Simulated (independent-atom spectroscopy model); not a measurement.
# LaPd₃S₄: X-ray fluorescence

Material: LaPd₃S₄, density 6.29 g/cm³ (from a DFT-relaxed cell). Simulated primary fluorescence of a thick homogeneous sample (Sherman equation, xraylib cascade cross sections); no secondary enhancement or detector response. Only a fixed set of main lines is modelled (Kα, Kβ; from Sc Lℓ, Lη, Lα, Lβ1-4,6,15, Lγ1-3; from Gd Mα and Mβ, which are rough), and Siegbahn partners within 80 eV are merged at their weighted mean. Lines under 1 keV or 0.3 % are left out.

Conditions: 40 keV photons, incidence 30°, take-off 60° from the surface.

```
energy (keV)  assignment  relative intensity  depth (μm)
       2.838    Pd Lα1,2                0.35         1.5
       4.649    La Lα1,2                0.57         2.1
       5.042      La Lβ1                0.36         2.6
      21.020      Pd Kα2                52.5          33
      21.177      Pd Kα1               100.0          33
      23.809    Pd Kβ1,3                30.0          37
      24.299      Pd Kβ2                 5.1          37
      33.034      La Kα2                37.8          32
      33.442      La Kα1                70.4          32
      37.720      La Kβ3                 7.9          36
      37.801      La Kβ1                15.4          36
      38.728      La Kβ2                 5.2          37
```

The depth is the 1/e sampling depth of each line in this geometry.

Problem. How do the shares of the listed intensity compare with the atomic fractions?

Solution. Pd: 57.7 % of the intensity, 37.5 % of the atoms; La: 42.3 % of the intensity, 12.5 % of the atoms. Excitation, fluorescence yield and absorption in the matrix differ from line to line. No peak is listed for S (not excited, outside the range or under the cut).
